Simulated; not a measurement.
Given:

InP:
```cif
data_In2P2
_chemical_formula_sum 'In2 P2'
_space_group_name_H-M_alt 'P 1'
_space_group_IT_number 1
_cell_length_a 3.85453
_cell_length_b 3.85453
_cell_length_c 6.55113
_cell_angle_alpha 90.000
_cell_angle_beta 90.000
_cell_angle_gamma 120.000
loop_
_space_group_symop_operation_xyz
  'x, y, z'
loop_
_atom_site_label
_atom_site_type_symbol
_atom_site_fract_x
_atom_site_fract_y
_atom_site_fract_z
_atom_site_occupancy
In1 In 0.00000 0.00000 0.00000 1
In2 In 0.00000 0.00000 0.50000 1
P1 P 0.33333 0.66667 0.25000 1
P2 P 0.66667 0.33333 0.75000 1
```

This is the r²SCAN-relaxed structure.

Question: All from DFT-r²SCAN with PAW potentials, unless another level is named. Give the electronic character.

Answer: metallic (no gap).

Question: Predict the density of states at the Fermi level.

Answer: 0.31 states/eV per atom (mean over ±0.08 eV).

Question: What about the formation energy from the elements (no fitted shifts)?

Answer: -0.038 eV/atom.

Question: What about the gap with spin–orbit coupling?

Answer: none (metallic).

Space group P6_3/mmc (NiAs type). The start of the workflow was typed in or built on a structure type; neither database checked (COD, Materials Project) lists it. It is not the phase usual at ambient conditions (space group No. 216). The r²SCAN relaxation kept the symmetry of its start; its stability against distortions is not shown here. The references are the lowest solids computed at this level, not always the standard phases. Spin–orbit coupling is left out wherever it is not named.

Potentials: the later of the program's two PAW sets.
